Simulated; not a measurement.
BeS:
```yaml
crystal:
  lattice:
    - [0.00000, 2.31689, 2.31689]
    - [2.31689, 0.00000, 2.31689]
    - [2.31689, 2.31689, 0.00000]
  atoms:
    - { symbol: S, position: [0.00000, 0.00000, 0.00000] }
    - { symbol: Be, position: [0.50000, 0.50000, 0.50000] }
```

Relaxed with r²SCAN.

Question: Give charges and volumes of the independent atoms from Bader basins, r²SCAN in a plane-wave PAW code.

Answer: 

| atom | Bader charge (e) | Bader volume (Å³) |
|---|---|---|
| S1 | -1.69 | 22.8 |
| Be2 | +1.69 | 2.1 |

Space group Fm-3m (rock salt). The start of the workflow was typed in or built on a structure type; neither database checked (COD, Materials Project) lists it. COD files the formula under space group No. 216, so this cell is another polymorph or a model. Whether it is the stable phase at ambient conditions was not checked. The cell was relaxed with r²SCAN under the symmetry of its start; its stability against distortions is not shown here.

Potentials: the earlier of the program's two PAW sets. The files were generated under PBE; for other functionals the program regenerates the frozen cores, and for LDA and PBEsol the local potential too.
